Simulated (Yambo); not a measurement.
Yambo run on a free-standing WS2 monolayer (symmetry P-6m2, slab cell 16.1 Å high). The wavefunctions are PBE (pw.x of Quantum ESPRESSO, ONCV potentials, no spin-orbit coupling) ones on a 6×6×1 mesh (13 occupied bands); a = 3.159 Å, b = 3.159 Å, c = 16.100 Å, α = 90.00°, β = 90.00°, γ = 120.00°.

Yambo input:

```
rim_cut
HF_and_locXC
RandQpts= 1000000
RandGvec= 2 Ry
CUTGeo= "slab z"
EXXRLvcs= 74 Ry
VXCRLvcs= 296 Ry
% QPkrange
 1 | 1 | 13 | 14 |
 4 | 4 | 13 | 14 |
 7 | 7 | 13 | 14 |
%
```

k points by index: 1 = Γ, 4 = M, 7 = K.

Table of the .hf output:

```
#    K-point    Band    Eo [eV]    Ehf [eV]    Vxc [eV]    Vnlxc [eV]
#
    1    13    -0.135403    -1.005097    -14.41542    -15.28512
    1    14    2.934951    7.565027    -15.17095    -10.54087
    4    13    -0.953174    -2.677991    -13.82932    -15.55414
    4    14    2.952845    8.395203    -17.57839    -12.13603
    7    13    0.000000    -0.494099    -15.20831    -15.70241
    7    14    1.921812    6.255138    -16.36274    -12.02941
```
Exchange alone, without screening.

Geometry relaxed with PBE+D3(BJ).
